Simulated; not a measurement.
# Pt structure problem

Space group Fd-3m, origin choice 1 (No. 227); a = b = c = 5.6878 Å, α = β = γ = 90.00°

| atom | site | symmetry | x | y | z |
|---|---|---|---|---|---|
| Pt | 8a | -43m | 0.0000 | 0.0000 | 0.0000 |

### Question
List the strongest reflections for Fe Kα radiation (λ = 1.93735 Å).

### Answer
Simulated powder pattern, Fe Kα, λ = 1.93735 Å (kinematic, ideal powder, no thermal factors, no anomalous dispersion; the 30 strongest lines at most, above 1 %, up to 2θ = 90°):

```csv
2θ (°),d (Å),I/Imax (%),hkl
34.31,3.284,100,(111)
57.59,2.011,74,(220)
68.78,1.715,45,(311)
85.88,1.422,13,(400)
```

The structure was relaxed: PBEsol, not spin-polarised, no dispersion term. This is a model phase: the elements were set into a structure type, and it need not exist. Worked out with spglib and pymatgen to 0.01 Å.
